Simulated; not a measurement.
A run. Input:

Input:
```yaml
crystal:
  lattice:
    - [2.7454367326, 0.0, 0.0]
    - [0.0, 2.7454367326, 0.0]
    - [0.0, 0.0, 3.8065758587]
  atoms:
    - { symbol: Ru, position: [0.0, 0.0, 0.0] }
    - { symbol: Mo, position: [0.5, 0.5, 0.5] }
kpoints:
  mp_grid: { grid: [15, 15, 11] }
  band_path:
    path:
      - [[0.0, 0.0, 0.0], [0.0, 0.5, 0.0], [0.5, 0.5, 0.0], [0.0, 0.0, 0.0], [0.0, 0.0, 0.5], [0.0, 0.5, 0.5], [0.5, 0.5, 0.5], [0.0, 0.0, 0.5]]  # Γ-X-M-Γ-Z-R-A-Z
      - [[0.0, 0.5, 0.0], [0.0, 0.5, 0.5]]  # X-R
      - [[0.5, 0.5, 0.0], [0.5, 0.5, 0.5]]  # M-A
    npoints: 12
basis: { xc_grid: 2 }
hamiltonian:
  xc: pbesol
  pseudopotentials: { paw: { folder: ./paw }, kind: paw }
scf:
  n_extra_bands: 8
  convergence: { dr2_threshold: 0.0000000001 }
  occupations: { method: gaussian, width: 0.1 }
checkpoint: { write: metal.run }
output:
  forces: true
  stress: true
  eigenvalues: true
  cutoff_correction: 700 eV
  dos:
    e_range: [-15.0, 12.0]
    de: 0.05
    nscf_kmesh: { grid: [23, 23, 16] }
    projected: { site_lists: { cell: [Mo, Ru] } }
```

Output (shortened):

```
Pseudopotential: Ru, paw, valence charge 16
Pseudopotential: Mo, paw, valence charge 14
Functional definition: PBEsol
Crystal: 2 atoms, lattice volume = 28.692 Å³
Basis set: ecut = 420 eV, 569 PW (Γ), exchange–correlation on 40×40×54 points (8 copies of the dense FFT grid, shifted against one another)
Bands: 23, of which v1, the nominal top of the filled ones, is band 15 counted from 1 (14 counted from 0)
Symmetry: 16 space group operations
Space group: P4/mmm (ITA 123), of the structure as read, at distance tolerance 3.1e-5 Å
k-points: 216 of 2475
SCF iter   1: F=—  HF=-10715.304879 eV  |F-HF|=—  |Δ(HF+E_count)|=         —  Δρ=1.19e-1  dr2=3.88e0  ethr=3.10e-3  ⟨swp⟩=5.0  Hψ=21102  notcnv=0  defer=20
preconditioner: auto → none
SCF iter   2: F=—  HF=-10714.389585 eV  |F-HF|=—  |Δ(HF+E_count)|=   9.15e-1  Δρ=6.92e-2  dr2=1.33e0  ethr=3.10e-3  ⟨swp⟩=2.7  Hψ=9843  notcnv=0  defer=618
SCF iter   3: F=—  HF=-10713.922633 eV  |F-HF|=—  |Δ(HF+E_count)|=   4.67e-1  Δρ=5.98e-3  dr2=8.94e-3  ethr=3.10e-3  ⟨swp⟩=2.1  Hψ=7509  notcnv=0  defer=618
SCF iter   4: F=—  HF=-10713.922586 eV  |F-HF|=—  |Δ(HF+E_count)|=   4.69e-5  Δρ=1.38e-3  dr2=5.66e-4  ethr=2.98e-5  ⟨swp⟩=1.2  Hψ=6646  notcnv=0  defer=614
SCF iter   5: F=—  HF=-10713.922474 eV  |F-HF|=—  |Δ(HF+E_count)|=   1.12e-4  Δρ=3.10e-4  dr2=2.13e-5  ethr=1.89e-6  ⟨swp⟩=2.7  Hψ=7424  notcnv=0  defer=614
SCF iter   6: F=—  HF=-10713.922470 eV  |F-HF|=—  |Δ(HF+E_count)|=   3.98e-6  Δρ=6.02e-5  dr2=7.26e-7  ethr=7.11e-8  ⟨swp⟩=2.3  Hψ=6561  notcnv=0  defer=614
SCF iter   7: F=—  HF=-10713.922468 eV  |F-HF|=—  |Δ(HF+E_count)|=   2.47e-6  Δρ=1.47e-5  dr2=5.30e-8  ethr=2.42e-9  ⟨swp⟩=2.5  Hψ=6617  notcnv=0  defer=614
SCF iter   8: F=—  HF=-10713.922468 eV  |F-HF|=—  |Δ(HF+E_count)|=   5.31e-9  Δρ=1.58e-6  dr2=5.25e-10  ethr=1.77e-10  ⟨swp⟩=2.2  Hψ=5932  notcnv=0  defer=614
SCF iter   9: F=-10713.922468 eV  HF=-10713.922468 eV  |F-HF|=1.82e-12  |Δ(HF+E_count)|=  1.20e-10  Δρ=1.78e-7  dr2=4.15e-12  ethr=1.00e-12  ⟨swp⟩=9.2  Hψ=21864  notcnv=0
SCF 1 converged in 9 iterations: F = -10713.922468 eV  dr2 = 4.15e-12
NSCF: frozen V_eff on 111 k-points
NSCF: frozen V_eff on 702 k-points
SCF converged after 9 iterations
Free energy (F): -10713.922468 eV
Harris-Foulkes:  -10713.922468 eV  (|F-HF|=1.82e-12)
Internal energy: -10713.910871 eV  (E = F + TS)
E sigma→0 (E₀):  -10713.916669 eV
Entropy (-TS):   -0.011597 eV (-5.798 meV/atom)
Estimated correction to a cutoff of 700 eV: -0.003410 eV
Fermi energy:    22.124921 eV
--- Per-component energies (eV) ---
  E_band       = -104.719206
  E_kinetic    = 883.987655
  E_local      = -2057.149019  (includes V_loc(G=0)·N_el)
  E_nonlocal   = 565.112128
  E_hartree    = 692.988360
  E_xc         = -344.996718
  E_vxc        = -434.653655  (∫ρ·V_xc dr)
  E_paw        = -6594.566694  (= ΣΔE_a)
  E_vpaw       = -447.993791  (= ΣTr[D̂ρ^β])
  E_aug_tail   = 0.000655  (compensation charges beyond the density's cutoff)
  E_ewald      = -3859.749835
  E_core_change = 0.462597  (= ΣΔE_core)
  E_smearing   = -0.011597  (= −TS)
  E_closure    = 0.000000  (closes the sum)
  Σ components = -10713.922468   (vs F -10713.922468, Δ=0.00e0)
  [band-id]    e_kinetic+e_local+e_nonlocal+2·e_hartree+e_vxc+e_vpaw+e_augmentation_tail = -104.719307   (vs E_band -104.719206, Δ=-1.00e-4)
--- Forces (eV/Å), atoms counted from 1 ---
  atom   1  Ru     0.00000000     0.00000000     0.00000000
  atom   2  Mo     0.00000000     0.00000000     0.00000000
  max |Σ_I F_I| component: 0.0 eV/Å
--- Stress (GPa, compression-positive) ---
        0.003331       0.000000       0.000000
        0.000000       0.003331       0.000000
        0.000000       0.000000      -0.013051
  P = ⅓ Tr σ = -0.0021 GPa (-0.021 kbar)
--- Band table (eV; the first three rows and the last of 216) ---
  k-point 0: bands = ["-50.2875", "-38.6642", "-20.3699", "-20.0738", "-20.0738", "-12.7505", "-12.2645", "-12.2645", "14.7333", "16.2499", "16.8441", "20.2558", "20.2558", "20.6688", "22.5446", "23.2516", "25.6742", "25.9867", "25.9867", "26.4312", …
  k-point 1: bands = ["-50.2874", "-38.6645", "-20.3674", "-20.0734", "-20.0734", "-12.7588", "-12.2655", "-12.2655", "14.8565", "16.3265", "16.8992", "20.3197", "20.3197", "20.5605", "22.5682", "23.1293", "25.6356", "25.7763", "25.7763", "26.0556", …
  k-point 2: bands = ["-50.2871", "-38.6654", "-20.3609", "-20.0723", "-20.0723", "-12.7808", "-12.2681", "-12.2681", "15.2142", "16.5439", "17.0624", "20.2590", "20.5081", "20.5081", "22.6345", "22.7791", "25.1179", "25.2330", "25.2330", "25.5297", …
  k-point 215: bands = ["-50.1959", "-38.4544", "-20.4734", "-20.4725", "-20.2522", "-13.0743", "-13.0738", "-12.6409", "17.8208", "17.9551", "18.9633", "18.9695", "19.9350", "19.9875", "21.8199", "23.6809", "24.2909", "26.9466", "32.1079", "32.7067", …
```

Cost: roughly 24 core-seconds on shared cores.

The start of the workflow was typed in or built on a structure type; neither database checked (COD, Materials Project) lists it. Whether it is the stable phase at ambient conditions was not checked. Symmetry was held in the PBEsol relaxation; of distortions, only those at the zone centre were tested. The run is not spin-polarised. Spin–orbit coupling is left out wherever it is not named.

Potentials: the earlier of the program's two PAW sets. The files were generated under PBE; for other functionals the program regenerates the frozen cores, and for LDA and PBEsol the local potential too.

The program is a plane-wave DFT code.
